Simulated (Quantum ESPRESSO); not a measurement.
Field gradients of LuF$_{3}$ from the PAW reconstruction of the field gradient on a scalar-relativistic PBE ground state (a modified build of Quantum ESPRESSO, JTH datasets), 22.5 Ha, k-mesh 7×7×5 through Γ:

```
LuF3
1.0
    3.81589     0.00000     0.00000
   -1.90795     3.30466     0.00000
    0.00000     0.00000     4.20719
Lu F
1 3
Cartesian
  0.00000   0.00000   2.10360
  0.00000   2.20311   2.56634
  1.90795   1.10155   1.64085
  0.00000   0.00000   0.00000
```
The geometry is a computed Materials Project entry, not a measured one. It is LuF3 in P-3m1; whether this form has been observed was not checked. Stability against distortions was not tested. Forces on the atoms reach 0.44 eV/Å at this level. The run has no spin polarisation.

Vzz is the sum of three terms, each taken along its main axis: the smooth valence density, the ions (nucleus and frozen core) with the augmentation charges of all other spheres, and the all-electron minus smooth density in the atom's own sphere. The split hangs on the datasets.  Cores are frozen. Against all-electron runs on small test molecules, this scheme's |Vzz| missed by −6 to +4 % (−29 % in KF) on F. Lu had no test against all-electron runs. Spin–orbit coupling is left out, a limit on Lu.

```csv
site,smooth valence density,ions and other spheres,own sphere,Vzz (a.u.)
Lu (atom 1),0.083,-0.079,(withheld),(withheld)
"F1 (atoms 2, 3)",0.360,-0.424,(withheld),(withheld)
F2 (atom 4),-0.595,0.709,(withheld),(withheld)
```

Q: Some entries are withheld; supply them.

A: 
- Lu (atom 1), own sphere: -1.608
- Lu (atom 1), Vzz (a.u.): -1.605
- F1 (atoms 2, 3), own sphere: -0.255
- F1 (atoms 2, 3), Vzz (a.u.): -0.319
- F2 (atom 4), own sphere: 0.394
- F2 (atom 4), Vzz (a.u.): 0.508
